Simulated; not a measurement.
Ga2O3 in space group Cmcm (No. 63; Ga on 4c, Ga on 4a, O on 8f, O on 4c) under volume change, plane-wave PAW PBEsol, shape and atoms relaxed at each volume.

```json
[
 {"V (Å³/atom)": "8.416", "E − E(relaxed) (meV/atom)": "53.5", "P (GPa)": "22.92", "gap on the k-mesh (eV)": "2.31"},
 {"V (Å³/atom)": "8.694", "E − E(relaxed) (meV/atom)": "22.1", "P (GPa)": "13.72", "gap on the k-mesh (eV)": "2.00"},
 {"V (Å³/atom)": "8.971", "E − E(relaxed) (meV/atom)": "5.1", "P (GPa)": "6.13", "gap on the k-mesh (eV)": "1.72"},
 {"V (Å³/atom)": "9.249", "E − E(relaxed) (meV/atom)": "0.0", "P (GPa)": "0.00", "gap on the k-mesh (eV)": "1.48"},
 {"V (Å³/atom)": "9.526", "E − E(relaxed) (meV/atom)": "4.4", "P (GPa)": "-4.85", "gap on the k-mesh (eV)": "1.30"},
 {"V (Å³/atom)": "9.804", "E − E(relaxed) (meV/atom)": "16.1", "P (GPa)": "-8.51", "gap on the k-mesh (eV)": "1.16"},
 {"V (Å³/atom)": "10.081", "E − E(relaxed) (meV/atom)": "33.2", "P (GPa)": "-11.12", "gap on the k-mesh (eV)": "1.08"}
]
```

**Question.** What does a third-order Birch–Murnaghan fit give for V₀, B₀ and B′?

**Answer.** V₀ = 9.25 Å³/atom, B₀ = 177 GPa, B′ = 6.9.

The first step of the workflow began from a Materials Project structure, measured or hypothetical; the Crystallography Open Database copy checked does not list it. It is not the phase usual at ambient conditions (monoclinic β-Ga2O3, space group No. 12). The cell was relaxed with PBEsol under the symmetry of its start. At this level the phase is mechanically unstable. Scalar-relativistic: spin–orbit coupling is off unless named, which matters more the heavier the elements.

Potentials: the earlier of the program's two PAW sets. The files were generated under PBE; for other functionals the program regenerates the frozen cores, and for LDA and PBEsol the local potential too.
